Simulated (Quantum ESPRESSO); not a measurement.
```
CELL_PARAMETERS angstrom
      3.23353     0.00000     0.00000
     -1.61676     2.80032     0.00000
      0.00000     0.00000     9.06213
ATOMIC_POSITIONS crystal
  Sc 0.00000 0.00000 0.50000
  Sc 0.00000 0.00000 0.00000
  H  0.66667 0.33333 0.75000
  H  0.33333 0.66667 0.25000
  O  0.66667 0.33333 0.61559
  O  0.33333 0.66667 0.38441
  O  0.33333 0.66667 0.11559
  O  0.66667 0.33333 0.88441
```
The geometry is a computed Materials Project entry, not a measured one. It is ScHO2 in P6₃/mmc; whether this form has been observed was not checked. Stability against distortions was not tested. The run has no spin polarisation.

With PBE (a modified build of Quantum ESPRESSO; gradients by PAW reconstruction on its ground state; JTH PAW datasets, 30 Ha):

```json
[
 {"quantity": "Vzz H (a.u.)", "PBE": "0.037"},
 {"quantity": "Vzz O (a.u.)", "PBE": "0.399"}
]
```

Cores are frozen. Against all-electron runs on small test molecules, this scheme's |Vzz| missed by −11 % on Sc, −3 to +1 % on H, −2 to +6 % on O. Static lattice: thermal averaging is not included.

### Question
What does the LDA, on its own JTH datasets and the same geometry, give?

### Answer
```
quantity        LDA  LDA − PBE
------------  -----  ---------
Vzz H (a.u.)  0.050     +0.013
Vzz O (a.u.)  0.357     -0.042
```

As single numbers, gradients under 0.02 a.u. lie near what cutoff and mesh leave (some 0.003 a.u. in our sweeps).
